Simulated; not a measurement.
# How far is this SrAl2Os from the hull?

Computed with DFT PBE, scalar-relativistic, plane waves, PAW. All cells share a 420 eV cutoff and Γ-centred k meshes spaced at most about 0.3 Å⁻¹ (about 0.25 or finer for metals, 2π included). No spin polarisation.

Energies over the elements count from the elements' standard structures at the same level, with no fitted energy shifts.

These are static total energies at zero pressure. These runs have no spin–orbit coupling, which can matter for Os.

The competitors are the elements and 7 reference phases of this chemical system (from databases or known types: Al13Os4, Al2Os, AlOs, Sr2Al, Sr5Al9, SrAl2, SrAl4), relaxed at the same level; other known phases may be missing.

The candidate was reached from: a relaxed cell, shaken at random and relaxed again.

```
Sr Al Os
1.0
     3.18388    0.00000    0.00000
     0.00000    3.18388    0.00000
     0.00000    0.00000    7.79521
Sr Al Os
1 2 1
Cartesian
  1.5919 1.5919 0.0000
  0.0000 0.0000 5.2514
  0.0000 0.0000 2.5438
  1.5919 1.5919 3.8976
```

Q: Into what would it decompose?

A: Its formation energy is -0.170 eV/atom. The lowest competing mixture at this composition is this:

```
phase       space group             source  share of atoms  ΔE_f (eV/atom)
   Sr                 -            element          0.2500           0.000
Al2Os  I4/mmm (No. 139)  Materials Project          0.7500          -0.540
```

The mixture lies at -0.405 eV/atom, and the candidate lies 0.24 eV/atom above it (0.23 eV/atom from unrounded values). The candidate matches no cell in the subsets of the Crystallography Open Database and the Materials Project at hand. The margin is far too high for a likely synthesis.
